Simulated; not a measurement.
Input:

BeS:
```
BeS
1.0
    0.00000     2.29493     2.29493
    2.29493     0.00000     2.29493
    2.29493     2.29493     0.00000
S Be
1 1
Direct
  0.00000   0.00000   0.00000
  0.50000   0.50000   0.50000
```

This is the PBEsol-relaxed structure.

Problem. All from the unnamed program at the PBEsol level (PAW), unless another level is named. Give the Born charges (a third of the trace).

Solution. S -2.84, Be +2.84 e.

Problem. And the electronic dielectric constant ε∞ (DFPT)?

Solution. 9.20.

Space group Fm-3m (rock salt). The start of the workflow was typed in or built on a structure type; neither database checked (COD, Materials Project) lists it. COD files the formula under space group No. 216, so this cell is another polymorph or a model. Whether it is the stable phase at ambient conditions was not checked. The cell was relaxed with PBEsol under the symmetry of its start. At this level the phase is dynamically unstable (imaginary phonons).

Potentials: the later of the program's two PAW sets.
